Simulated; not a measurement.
# The Ta–F system

Computed with DFT PBE, scalar-relativistic, plane waves, PAW. All cells share a 420 eV cutoff and Γ-centred k meshes spaced at most about 0.3 Å⁻¹ (about 0.25 or finer for metals, 2π included). No spin polarisation.

Formation energies are uncorrected and refer to the elements' standard structures at the same level (F₂ as a molecule).

These are static total energies at zero pressure. No dispersion correction is applied, so the spacing and binding between layers, chains or molecules are poorly described (TaF3 Cm, TaF4 Pbam, TaF5 C2/m). Spin–orbit coupling, which can matter for Ta, is left out. Kohn–Sham gaps at this level usually fall short of measured ones. In Ta2F3 P-3m1 an odd number of electrons in the primitive cell allows no gap without spin; a larger cell or a magnetic state could open one. A magnetic state wasn't ruled out in cells without spin, among them Ta2F3 P-3m1.

Database cells and invented structures were relaxed alike (other known phases may be missing); the table has the lowest at each composition. The Crystallography Open Database lists cells of TaF3 in space groups or compositions that no row was matched to. With those missing, distances from the hull are lower bounds, and a phase on this hull needn't be on the true one. The lowest database cell of Ta (-0.001) lies slightly below the reference, and the hull starts from that value.

| phase | lowest structure | reached from | V (Å³/atom) | ΔE_f (eV/atom) | above hull (eV/atom, at least) | gap on mesh (eV) |
| --- | --- | --- | --- | --- | --- | --- |
| Ta7F | Fm-3m (No. 225) | LiPd7 type (Fm-3m) | 18.0 | 0.261 | 0.748 | 0.00 |
| Ta3F | P6_3/mmc (No. 194) | Ni3Sn (D0_19) type (P6_3/mmc) | 17.1 | 0.279 | 1.251 | 0.00 |
| Ta2F | P4_2/nmc (No. 137) | anti-ZnCl2 type (P4_2/nmc) | 15.7 | -0.641 | 0.654 | 0.00 |
| Ta3F2 | R-3c (No. 167) | anti-corundum type (R-3c) | 15.3 | -0.518 | 1.035 | 0.00 |
| TaF | P-6m2 (No. 187) | tungsten carbide type (P-6m2) | 14.0 | -0.503 | 1.439 | 0.00 |
| Ta2F3 | P-3m1 (No. 164) | A-type sesquioxide type (P-3m1) | 14.1 | -0.944 | 1.386 | 0.00 |
| TaF3 | Cm (No. 8) | a relaxed cell, shaken at random and relaxed again | 14.7 | -2.556 | 0.356 | 0.00 |
| TaF4 | Pbam (No. 55) | VF4 type (Pbam) | 17.3 | -2.911 | 0.195 | 0.00 |
| TaF5 | C2/m (No. 12) | a Materials Project cell | 19.7 | -3.235 | 0.000 | 5.75 |

On the hull of the phases computed: TaF5.

TaF4 in this cell would release 195 meV/atom by parting into 4.0 % Ta + 96.0 % TaF5 (shares of atoms). TaF3 in this cell would release 0.36 eV/atom by parting into 10.0 % Ta + 90.0 % TaF5 (shares of atoms). Ta2F in this cell would release 0.65 eV/atom by parting into 60.0 % Ta + 40.0 % TaF5 (shares of atoms). Some candidate types were left out of the draw beforehand, so a known form may be missing.
